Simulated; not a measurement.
ZrN:
```
CELL_PARAMETERS angstrom
      0.00000     2.29317     2.29317
      2.29317     0.00000     2.29317
      2.29317     2.29317     0.00000
ATOMIC_POSITIONS crystal
  Zr 0.50000 0.50000 0.50000
  N  0.00000 0.00000 0.00000
```

Relaxed with r²SCAN (plane waves, PAW). Indices refer to the conventional cell of Fm-3m, a = 4.5863 Å, b = 4.5863 Å, c = 4.5863 Å, α = 90.00°, β = 90.00°, γ = 90.00°.

**Question.** Simulate the powder diffraction pattern (Cu Kα1, λ = 1.54056 Å; lines above 1 %) up to 2θ = 90°.

**Answer.** Simulated powder pattern, Cu Kα1, λ = 1.54056 Å (kinematic, ideal powder, no thermal factors, no anomalous dispersion; the 30 strongest lines at most, above 1 %, up to 2θ = 90°):

```json
[
 {"2θ (°)": "33.82", "d (Å)": "2.648", "I/Imax (%)": "100", "hkl": "(111)"},
 {"2θ (°)": "39.25", "d (Å)": "2.293", "I/Imax (%)": "89", "hkl": "(200)"},
 {"2θ (°)": "56.72", "d (Å)": "1.622", "I/Imax (%)": "57", "hkl": "(220)"},
 {"2θ (°)": "67.70", "d (Å)": "1.383", "I/Imax (%)": "43", "hkl": "(311)"},
 {"2θ (°)": "71.15", "d (Å)": "1.324", "I/Imax (%)": "19", "hkl": "(222)"},
 {"2θ (°)": "84.41", "d (Å)": "1.147", "I/Imax (%)": "9.0", "hkl": "(400)"}
]
```

Symmetry was held in the r²SCAN relaxation. The run is not spin-polarised.

Potentials: the earlier of the program's two PAW sets. The files were generated under PBE; for other functionals the program regenerates the frozen cores, and for LDA and PBEsol the local potential too.
